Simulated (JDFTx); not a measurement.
System: MgO(100) (Fm-3m bulk; lattice of mp-1265, not re-optimised at this level), 1x1 cell of 8 atoms in 4 planes (Mg/O outermost, slab composition Mg4O4), area 8.79 Å² a face, 6.3 Å between the outermost planes in a cell 22.3 Å high; k mesh 6×6×1, Fermi width 0.003 Ha, no spin polarisation. Whether this polymorph is the ambient one wasn't checked.

All numbers are PBE, GBRV ultrasoft potentials, plane waves to 20/100 Ha results from a modified build of JDFTx, not measurements. Vacuum. The outer atoms relax from bulk positions, keeping the cell's symmetry; the lattice is not PBE's own optimum in this code, and that strain can shift the moves by a few hundredths of an ångström. Input:

```
lattice \
  5.6041828312 0.0000000000 0.0000000000 \
  0.0000000000 5.6041828312 0.0000000000 \
  0.0000000000 0.0000000000 42.1408925792
coords-type Lattice
ion Mg 0.5000000000 0.5000000000 -0.1410538120 1
ion Mg 0.0000000000 0.0000000000 -0.0470179370 1
ion Mg 0.5000000000 0.5000000000 0.0470179370 1
ion Mg 0.0000000000 0.0000000000 0.1410538120 1
ion O 0.0000000000 0.0000000000 -0.1410538120 1
ion O 0.5000000000 0.5000000000 -0.0470179370 1
ion O 0.0000000000 0.0000000000 0.0470179370 1
ion O 0.5000000000 0.5000000000 0.1410538120 1
ion-species pseudo/mg_pbe_v1.4.upf
ion-species pseudo/o_pbe_v1.2.upf
elec-cutoff 20 100
elec-ex-corr gga-PBE
coulomb-interaction Slab 001
coulomb-truncation-embed 0 0 0
kpoint-folding 6 6 1
elec-smearing Fermi 0.003
lcao-params 10
elec-n-bands 39
converge-empty-states yes
electronic-scf nIterations 100 energyDiffThreshold 1e-07
ionic-minimize nIterations 10 energyDiffThreshold 1e-5 knormThreshold 4e-4
dump-name vac.$VAR
dump End State Ecomponents EigStats BandEigs Forces ElecDensity IonicPositions Fillings Kpoints Dtot
```

Problem. How far do the free atoms of the upper face move along the normal, and how much energy is released?

Solution. O (atom 8) 0.10 Å, Mg (atom 4) 0.06 Å, Mg (atom 3) 0.03 Å, O (atom 7) 0.02 Å (positive: outward). The free energy falls by 0.051 eV per cell, 47 mJ/m².
